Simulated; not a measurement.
## Calculated K-41 nuclear quadrupole resonance for KCrClO3

Cell: a structure deposited in the COD whose atoms were relaxed with PBE, the cell held.

Space group P2_1/c (No. 14); a = 7.7900, b = 7.5000, c = 7.8000 Å, β = 91.33°.

| site | Wyckoff | site symmetry | x | y | z |
| --- | --- | --- | --- | --- | --- |
| K | 4e | 1 | 0.1834 | 0.6435 | 0.1363 |
| Cr | 4e | 1 | 0.2238 | 0.1253 | 0.1304 |
| Cl | 4e | 1 | 0.4571 | 0.2849 | 0.1436 |
| O13 | 4e | 1 | 0.2097 | 0.0091 | 0.3034 |
| O17 | 4e | 1 | 0.2289 | 0.9943 | 0.9671 |
| O21 | 4e | 1 | 0.0647 | 0.2631 | 0.1141 |

One atom of each set is listed.

Computed with an electronic-structure code: DFT, r2SCAN, plane waves and PAW, scalar-relativistic, 500 eV cutoff, Γ-centred 3×3×3 k-points, Fermi–Dirac smearing 0.02 eV.

K-41: I = 3/2, Q = 73.40 mb (year-2017 value). Static lattice, zero field.

Question: Predict the zero-field K-41 lines of each site.

Answer: For I = 3/2 there is one line, ν = (|C_Q|/2)(1 + η²/3)^½.

```csv
site,atoms,V_zz (10²¹ V/m²),C_Q (MHz),η,line frequencies (MHz)
K,4,-1.44,-2.55,0.62,1.35
```

Question: And for ³⁹K (I = 3/2, Q = 60.30 mb) on K?

Answer: C_Q scales with Q to -2.09 MHz, with lines at 1.11 MHz.

The largest force is 0.6 eV/Å, so the atoms aren't at the calculated equilibrium and relaxing them would move these values. The database positions were far from equilibrium, so the relaxed structure may not be the compound's real one.

The run behind this (24 atoms in its input) took 2.1 min (wall time) on one thread of Arm Neoverse V2. Launch command: `dft run input.yaml --threads 1 --pin off --max-ram 3072MiB --backend cpu --events-out ev --progress --plain --runs-dir out`. The host was shared, so the time is rough. The program was a development build.
